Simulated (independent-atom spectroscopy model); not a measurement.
**Photoelectron survey of Sr₂YOsO₆**

Material: Sr₂YOsO₆, density 6.418 g/cm³ (from a DFT-relaxed cell). Simulated survey. Each area is atoms × Dirac-Hartree-Slater cross section × dipole angular factor (unpolarised light) × TPP-2M mean free path, with flat transmission and tabulated elemental binding energies, so there are no chemical shifts. The TPP-2M gap parameter is set to 0, which shortens the paths if the solid is an insulator. Listed are full shells bound by more than 14 eV, with kinetic energy above 150 eV and area above 1 % of the strongest (a doublet is listed only if both partners pass the cuts on binding and kinetic energy, and then whole if its stronger partner passes 1 %); Auger lines and the 2s levels of N, O and F are left out, and shallow levels are bands in real solids.

Input settings:

```yaml
task: "xps"
elements: ["Sr", "Y", "Os", "O"]
counts: [2, 1, 1, 6]
density: 6.418   # g/cm^3
photon_energy: 1486.7   # eV
source_analyser_angle: 90   # deg
valence_electrons: 51
tpp_gap_parameter: 0.0   # eV
```

Conditions: photon energy 1486.7 eV, 90° between source and analyser.

```csv
binding energy (eV),assignment,relative intensity
20.1,Sr 4p3/2,7.6
21.6,Sr 4p1/2,3.9
23.1,Y 4p3/2,4.5
24.4,Y 4p1/2,2.3
38.9,Sr 4s,4.6
43.8,Y 4s,2.6
44.5,Os 5p3/2,6.8
50.7,Os 4f7/2,45.2
53.4,Os 4f5/2,35.5
58.0,Os 5p1/2,3.0
84.0,Os 5s,3.2
134.2,Sr 3d5/2,37.9
136.0,Sr 3d3/2,26.2
155.8,Y 3d5/2,22.2
157.7,Y 3d3/2,15.3
270.0,Sr 3p3/2,56.5
278.5,Os 4d5/2,62.7
280.3,Sr 3p1/2,28.8
293.1,Os 4d3/2,42.2
298.8,Y 3p3/2,30.1
310.6,Y 3p1/2,15.3
358.7,Sr 3s,24.6
392.0,Y 3s,12.7
470.7,Os 4p3/2,30.1
532.0,O 1s,100.0
549.1,Os 4p1/2,11.1
658.2,Os 4s,9.6
```

Task: How do the shares of the listed intensity compare with the atomic fractions?

Result: Os: 38.7 % of the intensity, 10.0 % of the atoms; Sr: 29.5 % of the intensity, 20.0 % of the atoms; Y: 16.3 % of the intensity, 10.0 % of the atoms; O: 15.5 % of the intensity, 60.0 % of the atoms. Subshell cross sections and mean free paths differ from peak to peak.
